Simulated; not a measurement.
HgTe:
Space group P3₂21 (No. 154); a = 4.740 Å, b = 4.740 Å, c = 10.403 Å, α = 90.00°, β = 90.00°, γ = 120.00°

| atom | site | symmetry | x | y | z |
|---|---|---|---|---|---|
| Hg | 3a | .2. | 0.6847 | 0.6847 | 0.0000 |
| Te | 3b | .2. | 0.5116 | 0.5116 | 0.5000 |

Relaxed at zero pressure with PBE in a plane-wave PAW code.

Question: The volume is raised by 3 % and shape and atoms relax at that volume. What pressure results, and how do the axes share the change?

Answer: -0.2 GPa; a 1.3 %, b 1.3 %, c 0.4 %; the energy rises by 1 meV/atom.

Question: The gap sampled on the k-mesh is 0.66 eV before. And after?

Answer: 0.79 eV.

Question: Give the new structure.

Answer: 
Space group P3₂21 (No. 154); a = 4.800 Å, b = 4.800 Å, c = 10.448 Å, α = 90.00°, β = 90.00°, γ = 120.00°

```csv
atom,site,symmetry,x,y,z
Hg,3a,.2.,0.6993,0.6993,0.0000
Te,3b,.2.,0.5023,0.5023,0.5000
```

The phase is kept; no other phase was compared at this pressure.

Space group P3_221. The first step of the workflow began from a Materials Project structure, measured or hypothetical; the Crystallography Open Database copy checked does not list it. It is not the phase usual at ambient conditions (space group No. 216). The cell was relaxed with PBE under the symmetry of its start; of distortions, only those at the zone centre were tested. Scalar-relativistic: spin–orbit coupling is off unless named, which matters more the heavier the elements.

Potentials: the later of the program's two PAW sets.
